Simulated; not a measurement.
SrSnO₃:
Space group Pm-3m (No. 221); a = b = c = 4.1068 Å, α = β = γ = 90.00°

```json
[
 {"atom": "Sr", "site": "1b", "symmetry": "m-3m", "x": "0.5000", "y": "0.5000", "z": "0.5000"},
 {"atom": "Sn", "site": "1a", "symmetry": "m-3m", "x": "0.0000", "y": "0.0000", "z": "0.0000"},
 {"atom": "O", "site": "3d", "symmetry": "4/mm.m", "x": "0.0000", "y": "0.0000", "z": "0.5000"}
]
```

Relaxed with PBE.

Question: Give the optical modes at the zone centre with their infrared and Raman activity from DFPT, PBE (plane waves, PAW).

Answer: Transverse frequencies, without the LO–TO term; a row sums one degenerate level.

```csv
ω (cm⁻¹),degeneracy,IR ((D/Å)²/amu),Raman (Å⁴/amu),activity,symmetry
51,3,23.43,0,IR,T1u
145,3,0.00,0,silent,T2u
213,3,24.92,0,IR,T1u
650,3,44.91,0,IR,T1u
```

Question: How high does the top mode go among those that the LO–TO term moves?

Answer: 745 cm⁻¹ for q along x.

The first step of the workflow began from a Materials Project structure, measured or hypothetical; the Crystallography Open Database files this formula in space group No. 221, but the cells were not matched. Its standing as an ambient phase is unchecked. Symmetry was held in the PBE relaxation. At this level the phase is dynamically unstable (imaginary phonons). Spin–orbit coupling is left out wherever it is not named.

Potentials: the later of the program's two PAW sets.
